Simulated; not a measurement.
CaTiO₃ (cubic perovskite, space group No. 221) is relaxed with plane-wave PAW LDA. What lattice parameters of the conventional cell result?

a = 3.804 Å.

Is it a metal or does it have a gap at this level?

A gap of 1.88 eV, indirect.

Space group Pm-3m (cubic perovskite). The workflow started from an entry of the Crystallography Open Database (COD), which files this formula under 5 space groups. Whether it is the stable phase at ambient conditions was not checked. The cell was relaxed with LDA under the symmetry of its start. At this level the phase is dynamically unstable (imaginary phonons). The run is not spin-polarised.

Potentials: the later of the program's two PAW sets.
